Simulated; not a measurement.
A run. Input:

Input:
```yaml
crystal:
  lattice:
    - [-2.1863008422, 2.1863008422, 6.8572489988]
    - [2.1863008422, -2.1863008422, 6.8572489988]
    - [2.1863008422, 2.1863008422, -6.8572489988]
  atoms:
    - { symbol: La, position: [0.5, 0.5, 0.0] }
    - { symbol: La, position: [0.25, 0.75, 0.5] }
    - { symbol: Si, position: [0.8350970416, 0.3350970416, 0.5] }
    - { symbol: Si, position: [0.0850970416, 0.0850970416, 0.0] }
    - { symbol: Si, position: [0.9149029584, 0.9149029584, 0.0] }
    - { symbol: Si, position: [0.6649029584, 0.1649029584, 0.5] }
kpoints:
  mp_grid: { grid: [13, 13, 13] }
  band_path:
    path:
      - [[0.0, 0.0, 0.0], [0.0, 0.0, 0.5], [0.25, 0.25, 0.25], [0.0, 0.5, 0.0], [0.0, 0.0, 0.0], [0.5, 0.5, -0.5], [0.2754132386, 0.7245867614, -0.2754132386]]  # Γ-X-P-N-Γ-M-S
      - [[-0.2754132386, 0.2754132386, 0.2754132386], [0.0, 0.0, 0.0]]  # S_0-Γ
      - [[0.0, 0.0, 0.5], [-0.0508264771, 0.0508264771, 0.5]]  # X-R
      - [[0.5, 0.5, -0.0508264771], [0.5, 0.5, -0.5]]  # G-M
    npoints: 12
hamiltonian:
  xc: r2scan
  pseudopotentials: { kind: paw }
scf:
  n_extra_bands: 12
  convergence: { dr2_threshold: 0.0000000001 }
  occupations: { method: gaussian, width: 0.05 }
checkpoint: { write: metal.run }
output:
  forces: true
  stress: true
  eigenvalues: true
  cutoff_correction: 700 eV
  dos:
    e_range: [-15.0, 12.0]
    de: 0.05
    nscf_kmesh: { grid: [20, 20, 20] }
    projected: { site_lists: { cell: [La, Si] } }
```

Output (shortened):

```
basis.fft_grid_basis auto: the FFT boxes are laid along the combinations [[1, 0, 1], [0, 1, 1], [0, 0, 1]] of the cell's own vectors, 4.373, 4.373 and 7.522 Å …
La: projections on atomic orbitals take those of the free atom [Kr 4d10] 4f0 5s2 5p6 5d1 6s2, of charge +0.00 (hamiltonian.pseudopotentials.projection_atoms) …
Pseudopotential: La, paw, valence charge 11
Pseudopotential: Si, paw, valence charge 4
Functional definition: r2SCAN
Crystal: 6 atoms, lattice volume = 131.108 Å³
Basis set: ecut = 500 eV, 3305 PW (Γ), FFT grids on a1+a3, a2+a3, a3, exchange–correlation on 128×128×240 points (64 copies of the dense FFT grid, shifted against one another)
Bands: 31, of which v1, the nominal top of the filled ones, is band 19 counted from 1 (18 counted from 0)
Symmetry: 16 space group operations
Space group: I41/amd (ITA 141), of the structure as read, at distance tolerance 5.1e-5 Å
k-points: 196 of 2197
SCF iter   1: F=—  HF=-15089.706886 eV  |F-HF|=—  |Δ(HF+E_count)|=         —  Δρ=7.10e-3  dr2=7.47e-2  dr2_τ=2.77e-2  ethr=1.77e-3  ⟨swp⟩=7.3  Hψ=33370  notcnv=0  defer=55
preconditioner: auto → Kerker (q_TF=auto, 2.219 Å⁻¹)
SCF iter   2: F=—  HF=-15089.856784 eV  |F-HF|=—  |Δ(HF+E_count)|=   1.50e-1  Δρ=4.15e-3  dr2=2.98e-2  dr2_τ=5.63e-4  ethr=1.96e-4  ⟨swp⟩=3.6  Hψ=13452  notcnv=0  defer=1306
SCF iter   3: F=—  HF=-15089.854276 eV  |F-HF|=—  |Δ(HF+E_count)|=   2.51e-3  Δρ=6.76e-4  dr2=4.89e-4  dr2_τ=8.46e-5  ethr=7.85e-5  ⟨swp⟩=3.8  Hψ=10521  notcnv=0  defer=1306
SCF iter   4: F=—  HF=-15089.854616 eV  |F-HF|=—  |Δ(HF+E_count)|=   3.40e-4  Δρ=3.35e-4  dr2=1.73e-4  dr2_τ=2.45e-6  ethr=1.29e-6  ⟨swp⟩=2.1  Hψ=9551  notcnv=0  defer=1306
SCF iter   5: F=—  HF=-15089.854680 eV  |F-HF|=—  |Δ(HF+E_count)|=   6.42e-5  Δρ=6.73e-5  dr2=8.19e-6  dr2_τ=4.77e-8  ethr=4.54e-7  ⟨swp⟩=3.0  Hψ=8322  notcnv=0  defer=1306
SCF iter   6: F=—  HF=-15089.854686 eV  |F-HF|=—  |Δ(HF+E_count)|=   5.99e-6  Δρ=1.57e-5  dr2=6.57e-7  dr2_τ=2.96e-9  ethr=2.16e-8  ⟨swp⟩=2.0  Hψ=6756  notcnv=0  defer=1306
SCF iter   7: F=—  HF=-15089.854686 eV  |F-HF|=—  |Δ(HF+E_count)|=   9.28e-9  Δρ=2.45e-6  dr2=1.15e-8  dr2_τ=9.30e-11  ethr=1.73e-9  ⟨swp⟩=2.1  Hψ=9510  notcnv=0  defer=1306
SCF iter   8: F=—  HF=-15089.854686 eV  |F-HF|=—  |Δ(HF+E_count)|=   6.01e-9  Δρ=9.71e-7  dr2=2.34e-9  dr2_τ=2.06e-11  ethr=3.03e-11  ⟨swp⟩=2.0  Hψ=8409  notcnv=0  defer=1306
SCF iter   9: F=-15089.854686 eV  HF=-15089.854686 eV  |F-HF|=2.91e-11  |Δ(HF+E_count)|=  7.51e-10  Δρ=1.59e-7  dr2=3.70e-11  dr2_τ=4.02e-13  ethr=1.00e-12  ⟨swp⟩=12.2  Hψ=37918  notcnv=0
SCF 1 converged in 9 iterations: F = -15089.854686 eV  dr2 = 3.70e-11
NSCF: frozen V_eff on 112 k-points
NSCF: frozen V_eff on 641 k-points
SCF converged after 9 iterations
Free energy (F): -15089.854686 eV
Harris-Foulkes:  -15089.854686 eV  (|F-HF|=2.91e-11)
Internal energy: -15089.851782 eV  (E = F + TS)
E sigma→0 (E₀):  -15089.853234 eV
Entropy (-TS):   -0.002904 eV (-0.484 meV/atom)
Estimated correction to a cutoff of 700 eV: -0.006076 eV
Fermi energy:    11.005875 eV
--- Per-component energies (eV) ---
  E_band       = -31.099493
  E_kinetic    = 548.689814
  E_local      = -671.283035  (includes V_loc(G=0)·N_el)
  E_nonlocal   = 287.456245
  E_hartree    = 219.416518
  E_xc         = -472.994048
  E_vxc        = -523.172905  (∫ρ·V_xc dr)
  E_paw        = -12953.267433  (= ΣΔE_a)
  E_vpaw       = -135.602572  (= ΣTr[D̂ρ^β])
  E_aug_tail   = 0.000018  (compensation charges beyond the density's cutoff)
  E_vtau       = 23.979837  (kinetic-family band-sum trace: ∫τ·v_τ [+ j·A + Jᵃ·Aᵃ] dr)
  E_ewald      = -2047.701155
  E_core_change = -0.168707  (= ΣΔE_core)
  E_smearing   = -0.002904  (= −TS)
  E_closure    = 0.000000  (closes the sum)
  Σ components = -15089.854686   (vs F -15089.854686, Δ=0.00e0)
  [band-id]    e_kinetic+e_local+e_nonlocal+2·e_hartree+e_vxc+e_vpaw+e_augmentation_tail+e_vtau = -31.099561   (vs E_band -31.099493, Δ=-6.79e-5)
--- Forces (eV/Å), atoms counted from 1 ---
  atom   1  La     0.00000000     0.00000000     0.00000000
  atom   2  La     0.00000000     0.00000000     0.00000000
  atom   3  Si     0.00000000     0.00000000     0.00037837
  atom   4  Si     0.00000000     0.00000000     0.00037837
  atom   5  Si     0.00000000     0.00000000    -0.00037837
  atom   6  Si     0.00000000     0.00000000    -0.00037837
  max |Σ_I F_I| component: 1.73e-18 eV/Å
--- Stress (GPa, compression-positive) ---
       -0.002300       0.000000       0.000000
        0.000000      -0.002300       0.000000
        0.000000       0.000000      -0.001219
  P = ⅓ Tr σ = -0.0019 GPa (-0.019 kbar)
--- Band table (eV; the first three rows and the last of 196) ---
  k-point 0: bands = ["-22.8685", "-22.8089", "-6.6594", "-6.1605", "-6.1605", "-6.1400", "-6.1400", "-5.9736", "-0.9952", "1.8666", "2.2901", "7.0429", "7.0429", "8.0115", "8.2206", "8.3310", "8.3310", "9.8640", "10.3051", "11.3142", "11.7980", "12.2154", …
  k-point 1: bands = ["-22.8660", "-22.8083", "-6.6413", "-6.1834", "-6.1766", "-6.1744", "-6.1544", "-5.9701", "-0.8740", "1.8638", "2.3363", "6.6329", "6.6656", "7.9950", "8.2858", "8.4229", "8.5753", "10.2091", "10.3541", "11.1998", "11.5290", "11.6297", …
  k-point 2: bands = ["-22.8590", "-22.8067", "-6.5919", "-6.2568", "-6.2404", "-6.2175", "-6.1924", "-5.9676", "-0.5560", "1.8763", "2.3792", "6.0488", "6.0801", "7.4540", "8.1841", "8.6237", "9.5874", "10.0799", "10.5817", "11.0407", "11.2412", "11.2794", …
  k-point 195: bands = ["-22.8384", "-22.8377", "-6.3664", "-6.3405", "-6.2288", "-6.2274", "-6.0816", "-6.0665", "-0.0408", "-0.0259", "4.9651", "5.1164", "6.8923", "7.0794", "8.1860", "8.2645", "8.5601", "8.9230", "10.7862", "10.8401", "12.1256", "12.1515", …
```

Cost: about 6 core-minutes (a rough figure) on shared cores.

Space group I4_1/amd. The workflow started from a Materials Project entry (that database holds measured and hypothetical structures alike); the Crystallography Open Database files this formula in space group No. 141, but the cells were not matched. Whether it is the stable phase at ambient conditions was not checked. Symmetry was held in the r²SCAN relaxation; whether a distortion lowers the energy is not shown. Scalar-relativistic: spin–orbit coupling is off unless named, which matters more the heavier the elements.

Potentials: the later of the program's two PAW sets.

The program is a plane-wave DFT code.
